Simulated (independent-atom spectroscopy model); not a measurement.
**X-ray reflectivity of WSe₂ / InSb / SiC**

Simulated: specular X-ray reflectivity by Parratt recursion with Névot-Croce roughness and Henke factors; no beam divergence or background; θ is the grazing angle of incidence, not 2θ. Photon energy 10000 eV; layers from the top.

| layer | density (g/cm³) | thickness (nm) | roughness of its top (nm) |
| --- | --- | --- | --- |
| WSe₂ | 8.3 | 1.8 | 0.13 |
| InSb | 4.97 | 46.7 | 0.6 |
| SiC | 3.21 | substrate | 0.44 |

```
θ (°)  log₁₀ R
 0.07    -0.01
 0.09    -0.02
 0.11    -0.02
 0.13    -0.03
 0.15    -0.04
 0.17    -0.05
 0.19    -0.06
 0.21    -0.09
 0.23    -0.16
 0.25    -0.50
 0.27    -0.73
 0.29    -0.96
 0.31    -1.08
 0.33    -1.33
 0.35    -1.28
 0.37    -1.53
 0.39    -1.59
 0.41    -1.57
 0.43    -1.81
 0.45    -1.83
 0.47    -1.80
 0.49    -2.00
 0.51    -2.07
 0.53    -1.99
 0.55    -2.13
 0.57    -2.27
 0.59    -2.19
 0.61    -2.25
 0.63    -2.43
 0.65    -2.40
 0.67    -2.37
 0.69    -2.53
 0.71    -2.60
 0.73    -2.52
 0.75    -2.60
 0.77    -2.76
 0.79    -2.71
 0.81    -2.69
 0.83    -2.84
 0.85    -2.91
 0.87    -2.83
 0.89    -2.90
 0.91    -3.05
 0.93    -3.02
 0.95    -2.99
 0.97    -3.12
 0.99    -3.21
 1.01    -3.13
 1.03    -3.17
 1.05    -3.32
```

The reflectivity stays below one half from 0.25° on. Away from its ends the grid shows 10 minima deeper than 0.02 in log₁₀ R, and log₁₀ R is -3.3 at 1.05°. Above the critical angle this step would barely resolve the fastest fringes.
